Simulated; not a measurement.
Here is the system:

CuCl:
```cif
data_ClCu
_chemical_formula_sum 'Cu1 Cl1'
_space_group_name_H-M_alt 'P 1'
_space_group_IT_number 1
_cell_length_a 3.68245
_cell_length_b 3.68245
_cell_length_c 3.68245
_cell_angle_alpha 60.000
_cell_angle_beta 60.000
_cell_angle_gamma 60.000
loop_
_space_group_symop_operation_xyz
  'x, y, z'
loop_
_atom_site_label
_atom_site_type_symbol
_atom_site_fract_x
_atom_site_fract_y
_atom_site_fract_z
_atom_site_occupancy
Cu1 Cu 0.00000 0.00000 0.00000 1
Cl1 Cl 0.75000 0.75000 0.75000 1
```

This is the LDA-relaxed structure.

Question: All from LDA (plane waves, PAW), unless another level is named. Give the electronic dielectric constant ε∞ (DFPT).

Answer: 5.62.

Question: Give the largest static χ(2) component.

Answer: 210 pm/V.

Question: Give the Born charges (a third of the trace).

Answer: Cu +1.01, Cl -1.01 e.

Question: Next, the static dielectric constant ε0 (ions relaxed, cell fixed)?

Answer: 7.35.

Space group F-43m (zinc blende). The cell was relaxed with LDA under the symmetry of its start; phonons on a q-mesh show no instability. The run is not spin-polarised.

Potentials: the later of the program's two PAW sets.
